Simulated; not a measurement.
Cd3AsI3:
```cif
data_AsCd3I3
_chemical_formula_sum 'Cd3 As1 I3'
_space_group_name_H-M_alt 'Pm'
_space_group_IT_number 6
_space_group_name_Hall 'P -2y'
_cell_length_a 7.35618
_cell_length_b 4.51168
_cell_length_c 7.72263
_cell_angle_alpha 90.000
_cell_angle_beta 90.257
_cell_angle_gamma 90.000
loop_
_atom_site_label
_atom_site_type_symbol
_atom_site_symmetry_multiplicity
_atom_site_Wyckoff_symbol
_atom_site_fract_x
_atom_site_fract_y
_atom_site_fract_z
_atom_site_occupancy
Cd1 Cd 1 b 0.60003 0.50000 0.86066 1
Cd2 Cd 1 a 0.04026 0.00000 0.69060 1
Cd3 Cd 1 b 0.07702 0.50000 0.11819 1
As1 As 1 b 0.94334 0.50000 0.81402 1
I1 I 1 a 0.94060 0.00000 0.32042 1
I2 I 1 a 0.44147 0.00000 0.67079 1
I3 I 1 b 0.44927 0.50000 0.19200 1
```

Relaxed at zero pressure with DFT-PBEsol with PAW potentials.

Task: The volume is lowered by 9 % and shape and atoms relax at that volume. What pressure results, and how do the axes share the change?

Result: 2.0 GPa; a -3.3 %, b -1.5 %, c -4.4 %; the energy rises by 18 meV/atom.

Task: The gap sampled on the k-mesh is 0.92 eV before. And after?

Result: 1.03 eV.

Task: Give the new structure.

Result: 
Space group Pm (No. 6), with c reversed relative to the starting cell (in the starting axes, z reads 1 − z and β is the supplement of the angle given); a = 7.1116 Å, b = 4.4447 Å, c = 7.3805 Å, α = 90.00°, β = 91.28°, γ = 90.00°

```tsv
atom	site	symmetry	x	y	z
Cd	1b	m	0.6003	0.5000	0.1312
Cd	1a	m	0.0473	0.0000	0.3243
Cd	1b	m	0.0793	0.5000	0.8794
As	1b	m	0.9511	0.5000	0.1935
I	1a	m	0.9093	0.0000	0.6880
I	1a	m	0.4541	0.0000	0.3361
I	1b	m	0.4505	0.5000	0.7808
```

The phase is kept; no other phase was compared at this pressure.

The first step of the workflow began from a Materials Project structure, measured or hypothetical; the Crystallography Open Database copy checked does not list it. Its standing as an ambient phase is unchecked. The PBEsol relaxation kept the symmetry of its start; its stability against distortions is not shown here. Spin–orbit coupling is left out wherever it is not named.

Potentials: the later of the program's two PAW sets.
